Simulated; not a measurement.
# CrI$_{3}$: structures and their energies

6 relaxations of CrI3 ended in 5 distinct structures. The numbers are results of r2SCAN (plane waves to 500 eV, PAW, scalar-relativistic), not measurements.

```csv
#,space group,Pearson,type,E − E(lowest) (eV/atom),V (Å³/atom),"gap (eV, no SOC)",coordination,runs ending here,spin order
1,Cmmm,oS8,–,0.00,42.69,0.00,–,1,ferromagnetic
2,R-3c,hR8,–,0.01,32.93,0.02,–,2,ferromagnetic
3,Pm-3m,cP4,ReO3 type,0.24,42.82,0.00,"Cr 6 (octahedral), I 2 (linear)",1,ferromagnetic
4,P2/m,mP4,–,0.69,54.46,0.54,–,1,ferromagnetic
5,Im-3m,cI8,AFLOW prototype A3B_cI8_229_b_a (as in H3S),0.80,36.55,0.00,–,1,ferromagnetic
```

Coordination numbers (neighbours up to the widest gap in distance over summed covalent radii, below 1.35; n+m marks a second, longer set; metal–metal contacts left out). Cmmm, oS8, ferromagnetic is the lowest of the structures calculated here, level within the accuracy with R-3c, hR8, ferromagnetic.

Space group Cmmm (No. 65); a = 3.887 Å, b = 15.409 Å, c = 5.702 Å, α = β = γ = 90.00°

| atom | site | symmetry | x | y | z |
|---|---|---|---|---|---|
| Cr | 2a | mmm | 0.0000 | 0.0000 | 0.0000 |
| I | 2d | mmm | 0.5000 | 0.5000 | 0.5000 |
| I | 4i | m2m | 0.0000 | 0.3760 | 0.0000 |
(The calculation used a cell of 4 atoms; values per cell refer to that cell.)

 2 generated cells of layers, chains or molecules, poorly bound without dispersion, are left out. Each run could gain symmetry but not lose that of its start, so entries can be saddle points. Known forms of CrI3 include space group No. 148. That form is not among the structures calculated here. All of these are generated cells (placed on structure types, drawn at random, substituted or restacked) that were not matched to a known phase here. Each structure is listed in the lowest spin state found for it. Energies are at zero temperature and pressure, without zero-point motion. Each cell has its own k-point mesh; energy differences are given only to the digits this allows. Spin states reached: ferromagnetic; spin orders were not searched systematically. No dispersion correction is included, so spacings between layers, chains or molecules are soft and tend to come out too large. Without spin-orbit coupling the bands of the heavy element are not split, so the gap can be far off.
